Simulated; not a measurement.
A starting guess for ScAl₃N₄:

```yaml
crystal:
  lattice:
    - [3.31465, 0.00000, 0.00000]
    - [-1.65732, 2.87057, 0.00000]
    - [0.00000, 0.00000, 8.96360]
  atoms:
    - { symbol: Al, position: [0.00000, 0.00000, 0.01445] }
    - { symbol: Al, position: [0.33333, 0.66667, 0.25096] }
    - { symbol: N, position: [0.00000, 0.00000, 0.25096] }
    - { symbol: N, position: [0.33333, 0.66667, 0.48689] }
    - { symbol: Al, position: [0.00000, 0.00000, 0.48689] }
    - { symbol: Sc, position: [0.33333, 0.66667, 0.74980] }
    - { symbol: N, position: [0.00000, 0.00000, 0.74980] }
    - { symbol: N, position: [0.33333, 0.66667, 0.01445] }
```

Task: What pressure and largest force component does the unnamed program at the PBE level (PAW) find here?

Result: 8.8 GPa and 0.12 eV/Å.

Task: Cell and atoms are relaxed under the start's symmetry. What changes?

Result: The volume grows by 2.5 % and the energy changes by -51 meV/atom; space group P-6m2 (from P3m1). Structure at the end of this first relaxation, on a coarse k-mesh:
```yaml
crystal:
  lattice:
    - [3.45633, 0.00000, 0.00000]
    - [-1.72817, 2.99327, 0.00000]
    - [0.00000, 0.00000, 8.44892]
  atoms:
    - { symbol: Al, position: [0.00000, 0.00000, 0.01116] }
    - { symbol: Al, position: [0.33333, 0.66667, 0.25054] }
    - { symbol: N, position: [0.00000, 0.00000, 0.25052] }
    - { symbol: N, position: [0.33333, 0.66667, 0.48748] }
    - { symbol: Al, position: [0.00000, 0.00000, 0.48992] }
    - { symbol: Sc, position: [0.33333, 0.66667, 0.75052] }
    - { symbol: N, position: [0.00000, 0.00000, 0.75049] }
    - { symbol: N, position: [0.33333, 0.66667, 0.01356] }
```

The start of the workflow was typed in or built on a structure type; neither database checked (COD, Materials Project) lists it. Whether it is the stable phase at ambient conditions was not checked. The PBE relaxation kept the symmetry of its start; its stability against distortions is not shown here. The run is not spin-polarised.

Potentials: the earlier of the program's two PAW sets.
